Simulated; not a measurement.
MgTlF3:
```
MgTlF3
1.0
    4.08023     0.00000     0.00000
    0.00000     4.08023     0.00000
    0.00000     0.00000     4.08023
Mg Tl F
1 1 3
Direct
  0.00000   0.00000   0.00000
  0.50000   0.50000   0.50000
  0.50000   0.00000   0.00000
  0.00000   0.50000   0.00000
  0.00000   0.00000   0.50000
```

Relaxed with r²SCAN.

### Question
Give charges and volumes of the independent atoms from Bader basins, plane-wave PAW r²SCAN.

### Answer


```json
[
 {"atom": "Mg1", "Bader charge (e)": "+1.80", "Bader volume (Å³)": "4.7"},
 {"atom": "Tl2", "Bader charge (e)": "+0.87", "Bader volume (Å³)": "23.3"},
 {"atom": "F3", "Bader charge (e)": "-0.89", "Bader volume (Å³)": "13.3"}
]
```

Space group Pm-3m (cubic perovskite). The first step of the workflow began from a Materials Project structure, measured or hypothetical; the Crystallography Open Database copy checked does not list it. Whether it is the stable phase at ambient conditions was not checked. The cell was relaxed with r²SCAN under the symmetry of its start; its stability against distortions is not shown here. Spin–orbit coupling is left out wherever it is not named.

Potentials: the later of the program's two PAW sets.
